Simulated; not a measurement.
Te2Ru: computed property card

Te2Ru:
```xyz
6
Lattice="5.3473 0.0000 0.0000 0.0000 6.4670 0.0000 0.0000 0.0000 4.0677" Properties=species:S:1:pos:R:3 pbc="T T T"
Ru     0.0000     0.0000     0.0000
Ru     2.6737     3.2335     2.0338
Te     1.1848     2.3698     0.0000
Te     4.1625     4.0971     0.0000
Te     3.8584     0.8636     2.0338
Te     1.4889     5.6033     2.0338
```

Space group Pnnm (No. 58); conventional cell a = 5.347 Å, b = 6.467 Å, c = 4.068 Å, α = β = γ = 90.00°.

Method: PBE in a plane-wave PAW code. Structure relaxed to zero pressure with the same functional. Other levels are named where they apply.

### Cell and energy

```yaml
volume_per_atom: 23.44 Å³
density: 8.41 g/cm³
Formation energy from the elements (no fitted shifts): -0.31 eV/atom
```

### Electronic structure

```yaml
band_gap: 0.28 eV (indirect)
valence_band_maximum: on the Γ–X line, 70 % of the way from Γ (k = 0.352, 0.000, 0.000 in fractions of the reciprocal vectors)
conduction_band_minimum: at T (k = 0.000, 0.500, 0.500 in fractions of the reciprocal vectors)
smallest_direct_gap_on_the_standard_path: 1.03 eV
hole_effective_mass: 0.32, 0.32, 0.81 mₑ (principal values)
```

### Mechanics

```yaml
Bulk modulus (Birch–Murnaghan fit): 107 GPa
Pressure derivative B′: 5.0
```

The workflow started from an entry of the Crystallography Open Database (COD), which files this formula under 2 space groups. Whether it is the stable phase at ambient conditions was not checked. Symmetry was held in the PBE relaxation; its stability against distortions is not shown here. The run is not spin-polarised. The references are the lowest solids computed at this level, not always the standard phases. Scalar-relativistic: spin–orbit coupling is off unless named, which matters more the heavier the elements.

Potentials: the later of the program's two PAW sets.
